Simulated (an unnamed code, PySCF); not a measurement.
**Data sheet of FGe (SMILES [F][Ge], multiplicity 2)**

**Molecular properties.** Dipole moment: 1.79 D (PBE/def2-TZVPD, PySCF) [1]. Dipole moment: 1.82 D (r2SCAN/def2-TZVPD, PySCF) [1]. Dipole moment: 2.03 D (ωB97X/def2-TZVPD, PySCF) [1]. Atomisation energy: 124.5 kcal/mol (CCSD(T)/CBS(cc-pVQZ,cc-pV5Z) + [CCSDT(Q) - CCSD(T)]/cc-pVQZ + [CCSDTQ - CCSDT(Q)]/cc-pVDZ, the unnamed code) [2]. Atomisation energy De: 521.0 kJ/mol (CCSD(T)/CBS(cc-pVQZ,cc-pV5Z), the unnamed code) [3]. Vertical ionisation energy (to the singlet): 7.55 eV (CCSD(T)/CBS(aug-cc-pVTZ,aug-cc-pVQZ), the unnamed code) [3].

[1] gas phase, geometry PBE-D3(BJ)/def2-TZVPD. [2] electronic, to ground-state atoms. No spin-orbit coupling. [3] geometry B3LYP-D3(BJ)/def2-TZVP (unnamed code). Frozen core, no spin-orbit coupling.

Levels differ between rows, so values are not all on one footing.
